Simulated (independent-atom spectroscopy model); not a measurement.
Simulated without chemical shifts from Dirac-Slater cross sections, dipole angular factors and TPP-2M paths; analyser transmission is flat. The TPP-2M gap parameter is 3.4 eV. Listed are full shells bound by more than 14 eV, with kinetic energy above 150 eV and area above 1 % of the strongest (a doublet is listed only if both partners pass the cuts on binding and kinetic energy, and then whole if its stronger partner passes 1 %); Auger lines and the 2s levels of N, O and F are left out, and shallow levels are bands in real solids. Conditions: photon energy 1486.7 eV, 90° between source and analyser; density 5.61 g/cm³.

Task: Every element of the compound shows at least one peak. Which elements are present, and in what ratio?

| binding energy (eV) | relative intensity |
| --- | --- |
| 88.6 | 22.6 |
| 91.4 | 11.7 |
| 139.8 | 13.3 |
| 532.0 | 28.6 |
| 1021.8 | 100.0 |
| 1044.9 | 49.7 |
| 1196.2 | 25.7 |

In this model the signal per atom, relative to the largest, is 1.00 for the peak at 1021.8, 0.286 for the peak at 532.0.

Result: ZnO. Assignments: 88.6 Zn 3p3/2, 91.4 Zn 3p1/2, 139.8 Zn 3s, 532.0 O 1s, 1021.8 Zn 2p3/2, 1044.9 Zn 2p1/2, 1196.2 Zn 2s. Intensity over signal per atom gives Zn 100.0/1.00 ≈ 100, O 28.6/0.286 ≈ 100, in the ratio 1 : 1.
